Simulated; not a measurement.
## PbSe with Na replacing Pb: do the settings matter for the field gradients?

This input was run with an electronic-structure code:

```yaml
crystal:
  lattice:
    - [0.0, 9.18195, 9.18195]
    - [9.18195, 0.0, 9.18195]
    - [9.18195, 9.18195, 0.0]
  atoms:
    - { symbol: Na, position: [0.0, 0.0, 0.0] }
    - { symbol: Pb, position: [0.0, 0.0, 0.3333333333] }
    - { symbol: Pb, position: [0.0, 0.0, 0.6666666667] }
    - { symbol: Pb, position: [0.0, 0.3333333333, 0.0] }
    - { symbol: Pb, position: [0.0, 0.3333333333, 0.3333333333] }
    - { symbol: Pb, position: [0.0, 0.3333333333, 0.6666666667] }
    - { symbol: Pb, position: [0.0, 0.6666666667, 0.0] }
    - { symbol: Pb, position: [0.0, 0.6666666667, 0.3333333333] }
    - { symbol: Pb, position: [0.0, 0.6666666667, 0.6666666667] }
    - { symbol: Pb, position: [0.3333333333, 0.0, 0.0] }
    - { symbol: Pb, position: [0.3333333333, 0.0, 0.3333333333] }
    - { symbol: Pb, position: [0.3333333333, 0.0, 0.6666666667] }
    - { symbol: Pb, position: [0.3333333333, 0.3333333333, 0.0] }
    - { symbol: Pb, position: [0.3333333333, 0.3333333333, 0.3333333333] }
    - { symbol: Pb, position: [0.3333333333, 0.3333333333, 0.6666666667] }
    - { symbol: Pb, position: [0.3333333333, 0.6666666667, 0.0] }
    - { symbol: Pb, position: [0.3333333333, 0.6666666667, 0.3333333333] }
    - { symbol: Pb, position: [0.3333333333, 0.6666666667, 0.6666666667] }
    - { symbol: Pb, position: [0.6666666667, 0.0, 0.0] }
    - { symbol: Pb, position: [0.6666666667, 0.0, 0.3333333333] }
    - { symbol: Pb, position: [0.6666666667, 0.0, 0.6666666667] }
    - { symbol: Pb, position: [0.6666666667, 0.3333333333, 0.0] }
    - { symbol: Pb, position: [0.6666666667, 0.3333333333, 0.3333333333] }
    - { symbol: Pb, position: [0.6666666667, 0.3333333333, 0.6666666667] }
    - { symbol: Pb, position: [0.6666666667, 0.6666666667, 0.0] }
    - { symbol: Pb, position: [0.6666666667, 0.6666666667, 0.3333333333] }
    - { symbol: Pb, position: [0.6666666667, 0.6666666667, 0.6666666667] }
    - { symbol: Se, position: [0.1666666667, 0.1666666667, 0.1666666667] }
    - { symbol: Se, position: [0.1666666667, 0.1666666667, 0.5] }
    - { symbol: Se, position: [0.1666666667, 0.1666666667, 0.8333333333] }
    - { symbol: Se, position: [0.1666666667, 0.5, 0.1666666667] }
    - { symbol: Se, position: [0.1666666667, 0.5, 0.5] }
    - { symbol: Se, position: [0.1666666667, 0.5, 0.8333333333] }
    - { symbol: Se, position: [0.1666666667, 0.8333333333, 0.1666666667] }
    - { symbol: Se, position: [0.1666666667, 0.8333333333, 0.5] }
    - { symbol: Se, position: [0.1666666667, 0.8333333333, 0.8333333333] }
    - { symbol: Se, position: [0.5, 0.1666666667, 0.1666666667] }
    - { symbol: Se, position: [0.5, 0.1666666667, 0.5] }
    - { symbol: Se, position: [0.5, 0.1666666667, 0.8333333333] }
    - { symbol: Se, position: [0.5, 0.5, 0.1666666667] }
    - { symbol: Se, position: [0.5, 0.5, 0.5] }
    - { symbol: Se, position: [0.5, 0.5, 0.8333333333] }
    - { symbol: Se, position: [0.5, 0.8333333333, 0.1666666667] }
    - { symbol: Se, position: [0.5, 0.8333333333, 0.5] }
    - { symbol: Se, position: [0.5, 0.8333333333, 0.8333333333] }
    - { symbol: Se, position: [0.8333333333, 0.1666666667, 0.1666666667] }
    - { symbol: Se, position: [0.8333333333, 0.1666666667, 0.5] }
    - { symbol: Se, position: [0.8333333333, 0.1666666667, 0.8333333333] }
    - { symbol: Se, position: [0.8333333333, 0.5, 0.1666666667] }
    - { symbol: Se, position: [0.8333333333, 0.5, 0.5] }
    - { symbol: Se, position: [0.8333333333, 0.5, 0.8333333333] }
    - { symbol: Se, position: [0.8333333333, 0.8333333333, 0.1666666667] }
    - { symbol: Se, position: [0.8333333333, 0.8333333333, 0.5] }
    - { symbol: Se, position: [0.8333333333, 0.8333333333, 0.8333333333] }
total_charge: -1
kpoints:
  mp_grid: { grid: [1, 1, 1] }
scf:
  occupations: { method: fermi_dirac, width: 0.01 }
  algorithm: direct_min
hamiltonian:
  xc: pbe
  pseudopotentials: { kind: paw }
output:
  forces: true
  stress: true
  populations: true
  efg: { quadrupole_moments_barn: { Na: 0.104 }, contact_densities: true }
```

It converged. Of its output the block on the nuclei alone is shown, without the SCF iterations, energies, forces and stress (one atom of each set):

```
--- PAW observables at the nuclei: V_zz in 10²¹ V/m², potentials from the cell's mean, atoms counted from 1 ---
  atom   1  Na V_zz =    -0.000000   η = 0.0000   by run symmetry: forbidden   C_q = -0.0000 MHz
            electrostatic potential = -982.763693 V   contact ρ = 5904.477100 e/Å³
  atom   2  Pb V_zz =    +3.165031   η = 0.3084   by run symmetry: allowed
            electrostatic potential = -17478.058841 V   contact ρ = 16532620.617261 e/Å³
  atom   5  Pb V_zz =    +0.168395   η = 0.0000   by run symmetry: allowed
            electrostatic potential = -17477.976662 V   contact ρ = 16532622.879492 e/Å³
  atom  15  Pb V_zz =    +3.191477   η = 0.0000   by run symmetry: allowed
            electrostatic potential = -17478.122438 V   contact ρ = 16532659.446987 e/Å³
  atom  28  Se V_zz =    -0.404401   η = 0.0000   by run symmetry: allowed
            electrostatic potential = -4712.503155 V   contact ρ = 262891.038540 e/Å³
  atom  30  Se V_zz =   -12.555007   η = 0.0000   by run symmetry: allowed
            electrostatic potential = -4712.851523 V   contact ρ = 262886.823699 e/Å³
  atom  32  Se V_zz =    +1.136619   η = 0.3982   by run symmetry: allowed
            electrostatic potential = -4712.547958 V   contact ρ = 262891.135188 e/Å³
  atom  41  Se V_zz =    -0.000000   η = 0.0000   by run symmetry: forbidden
            electrostatic potential = -4712.782860 V   contact ρ = 262881.654202 e/Å³
```

Question: Can these gradients be trusted, and how do they compare with a run on standard settings?

Answer: Not as converged values. Against the standard input the change is `kpoints.mp_grid.grid`: [2, 2, 2] → [1, 1, 1]; `scf.algorithm`: not typed → direct_min. A site carries the number of its first atom; V_zz in 10²¹ V/m².

```
site  V_zz standard  η standard  V_zz here  η here
  Na           0.00           –       0.00       –
 Pb2           2.20        0.45       3.17    0.31
 Pb5         <0.005           –       0.17    0.00
Pb15          -2.73        0.00       3.19    0.00
Se28          -0.11        0.00      -0.40    0.00
Se30          -7.96        0.00     -12.56    0.00
Se32           0.87        0.12       1.14    0.40
```

The largest change of V_zz is on Pb15, from -2.73 to 3.19. In per cent, |V_zz| changes by +44 on Pb, +30 to +58 on Se (all sites that start above 0.5, bar those whose gradient vanishes or changes sign or whose main axis turns by over 40°). Where |V_zz| stays above 0.1 and the axes keep their order, η moves most on Se32, from 0.12 to 0.40. On Pb2 V_xx and V_yy change places (or their axes turn by over 50°), so the two values of η hide a larger change. V_zz changes sign on Pb15 (same axis). Other sites without a gradient aren't listed. SCF iterations: 8 and 8. In the changed run the k-mesh is coarser than the standard one, so its values aren't converged ones.

On the reference run: The defect repeats with the cell of 54 atoms, so it feels its images: sites between two images don't show the values beside a lone defect, and zeros or small values of η there can come from the images' arrangement. A uniform background compensates the cell's charge. Spin–orbit coupling is left out, which by the program's warning shifts gradients at and beside heavy atoms such as Pb by some per cent, and by up to a factor of two. With a gap of 0.4 eV on this mesh, small gradients can still move by 0.1 × 10²¹ V/m² or more as the k-mesh gets denser. The neighbours have not yet relaxed around the defect (largest force 0.19 eV/Å), so a real crystal will differ.

Cost: of two timed runs behind this (inputs of 54 atoms), the shorter took 69 s of wall time and the longer 77 s, on 4 threads of Intel Xeon Platinum 8375C (Ice Lake). Launch command: `dft run input.yaml --threads 4 --pin off --max-ram 10240MiB --backend cpu --events-out ev --progress --plain --runs-dir out`. The hosts were shared with other jobs. The program was a development build.
